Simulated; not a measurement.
Ca3SnO:
```xyz
5
Lattice="4.8441 0.0000 0.0000 0.0000 4.8441 0.0000 0.0000 0.0000 4.8441" Properties=species:S:1:pos:R:3 pbc="T T T"
Ca     2.4220     0.0000     2.4220
Ca     0.0000     2.4220     2.4220
Ca     2.4220     2.4220     0.0000
Sn     0.0000     0.0000     0.0000
O      2.4220     2.4220     2.4220
```

Relaxed with PBE. Special points in fractions of this cell's reciprocal vectors: Γ (0.000, 0.000, 0.000); X (0.000, 0.500, 0.000); M (0.500, 0.500, 0.000); R (0.500, 0.500, 0.500).

Question: List the band energies nearest the Fermi level at these points for PBE (plane waves, PAW).

Answer: In eV from the Fermi level; about four levels below and three above (degenerate sets whole), none deeper than 8.9 eV; points with the same levels are listed once.

```json
[
 {"k": "Γ", "below": "-4.08 -4.08 -4.08 -0.05 -0.05", "above": "0.04 0.04 0.04"},
 {"k": "X", "below": "-4.18 -4.18 -3.22 -0.87 -0.87", "above": "1.02 1.24 2.30"},
 {"k": "M", "below": "-4.30 -2.26 -2.26 -0.98", "above": "1.43 2.01 2.01"},
 {"k": "R", "below": "-5.23 -5.23 -5.23 -1.63 -1.63 -1.63", "above": "0.97 0.97 0.97"}
]
```

Space group Pm-3m (anti-perovskite). The workflow started from a Materials Project entry (that database holds measured and hypothetical structures alike); the Crystallography Open Database files this formula in space group No. 221, but the cells were not matched. Whether it is the stable phase at ambient conditions was not checked. The PBE relaxation kept the symmetry of its start; its stability against distortions is not shown here. The Fermi level of a semimetal is unsure by some 0.05 eV on such meshes. Spin–orbit coupling is left out wherever it is not named.

Potentials: the later of the program's two PAW sets.
